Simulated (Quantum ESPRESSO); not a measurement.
# LaOF (changed cell): field gradients at the nuclei

```
LaFO
1.0
    4.08959     0.00000     0.00000
    0.00000     4.08959     0.00000
    0.00000     0.00000     5.75578
La O F
2 2 2
Cartesian
  2.04479   0.00000   4.12064
  0.00000   2.04479   1.63514
  0.00000   0.00000   2.87789
  2.04479   2.04479   2.87789
  2.04479   2.04479   0.00000
  0.00000   0.00000   0.00000
```
The cell was made here from a computed Materials Project entry: strained by -1 % along the unique axis and by +0.5 % across it, atoms relaxed (PBE without dispersion, pw.x of a modified build of Quantum ESPRESSO, symmetry kept). The parent is LaOF in P4/nmm; whether this form has been observed was not checked. Stability against distortions was not tested. The run has no spin polarisation.

Principal values are ordered |Vxx| ≤ |Vyy| ≤ |Vzz|, η = (Vxx − Vyy)/Vzz, and C_Q = eQVzz/h is given by its size. Cores are frozen. Against all-electron runs on small test molecules, this scheme's |Vzz| missed by −6 to +4 % (−29 % in KF) on F. La had no test against all-electron runs. Spin–orbit coupling is left out, a limit on La.

Quadrupole moments taken as inputs (sizes, barn, from the tables of PySCF and pymatgen): ¹³⁹La 0.2, ¹⁷O 0.0256.

What do the calculations give at each independent site (field gradients by a PBE PAW density (pw.x of Quantum ESPRESSO, JTH datasets) with the all-electron reconstruction of Petrilli and co-workers, 30 Ha, k-mesh 6×6×4 through Γ)?


```
site             site symmetry  Vzz (10²¹ V/m²)   η_Q       ∣C_Q∣ (MHz)
---------------  -------------  ---------------  ----  ----------------
La (atoms 1, 2)            4mm             4.99  0.00      24.1 (¹³⁹La)
O (atoms 3, 4)            -4m2        under 0.2     –  under 0.12 (¹⁷O)
F (atoms 5, 6)            -4m2            -0.21  0.00                 –
```
